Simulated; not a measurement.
CdGeAs2 (chalcopyrite)

```
CELL_PARAMETERS angstrom
     -3.02366     3.02366     5.74486
      3.02366    -3.02366     5.74486
      3.02366     3.02366    -5.74486
ATOMIC_POSITIONS crystal
  Cd 0.75000 0.25000 0.50000
  Cd 0.00000 0.00000 0.00000
  Ge 0.25000 0.75000 0.50000
  Ge 0.50000 0.50000 0.00000
  As 0.15172 0.12500 0.52672
  As 0.59828 0.62500 0.47328
  As 0.37500 0.84828 0.97328
  As 0.87500 0.40172 0.02672
```

The slice is a (1 0 -1) plane (indices of the conventional cell) through the point (0.598, 0.625, 0.473) (fractional), spanned by u = [101] and v = [121] in vectors of this cell: u (6.05 Å) and v (12.98 Å, at 90° to u). It covers one period; positions are fractions (u, v).

Computed with PBE (plane waves to 420 eV, PAW, scalar-relativistic). k mesh 8×8×8. Near the nuclei the fields are pseudised (PAW); where an atom keeps semicore shells as valence, they peak there. CdGeAs2 was relaxed with its symmetry unable to fall. Relaxed CdGeAs2 has the space group of a phase filed in the COD or a table of measured cells, and wasn't matched to it further.

**Question.** Sketch the electrostatic potential energy of an electron, from the cell's mean on this plane as a map.

**Answer.** 
| v \ u | 0.00 | 0.09 | 0.18 | 0.27 | 0.36 | 0.45 | 0.55 | 0.64 | 0.73 | 0.82 | 0.91 |
|---|---|---|---|---|---|---|---|---|---|---|---|
| 0.92 | <-3.0 | 0.1 | -0.2 | <-3.0 | 0.0 | 3.7 | 5.2 | 5.4 | 5.3 | 4.2 | 0.7 |
| 0.83 | 5.0 | 1.5 | x | x | x | 0.3 | 3.5 | 4.6 | 5.4 | 5.7 | 5.7 |
| 0.75 | 4.6 | 4.4 | 3.5 | 2.7 | 3.4 | 4.4 | 4.6 | 4.1 | 3.0 | 2.9 | 4.0 |
| 0.67 | 2.5 | 4.1 | 5.1 | 5.6 | 5.7 | 5.5 | 3.9 | <-3.0 | x | x | <-3.0 |
| 0.58 | 4.7 | 5.4 | 5.4 | 5.0 | 2.7 | -1.7 | -1.8 | 0.7 | -2.0 | -2.3 | 2.2 |
| 0.50 | 5.5 | 5.5 | 5.0 | 2.5 | x | x | x | x | 2.9 | 5.0 | 5.4 |
| 0.42 | 4.7 | 5.4 | 5.4 | 5.0 | 2.8 | -1.7 | -1.8 | 0.6 | -2.1 | -2.3 | 2.2 |
| 0.33 | 2.5 | 4.1 | 5.1 | 5.6 | 5.7 | 5.5 | 3.9 | <-3.0 | x | x | <-3.0 |
| 0.25 | 4.6 | 4.4 | 3.5 | 2.7 | 3.4 | 4.4 | 4.6 | 4.1 | 3.0 | 2.9 | 4.0 |
| 0.17 | 5.0 | 1.5 | x | x | x | 0.3 | 3.5 | 4.6 | 5.4 | 5.7 | 5.7 |
| 0.08 | <-3.0 | 0.1 | -0.2 | <-3.0 | 0.1 | 3.7 | 5.2 | 5.4 | 5.3 | 4.2 | 0.7 |
| 0.00 | x | x | -2.4 | 4.5 | 5.2 | 5.5 | 5.5 | 5.3 | 4.4 | <-3.0 | x |

Values: electrostatic potential energy of an electron, from the cell's mean, in eV. Points within 1 Å of a nucleus are blanked (x), as the pseudised field means little there. Values under -3 eV are set to -3. The zero, the cell's mean, hangs on the PAW cores.
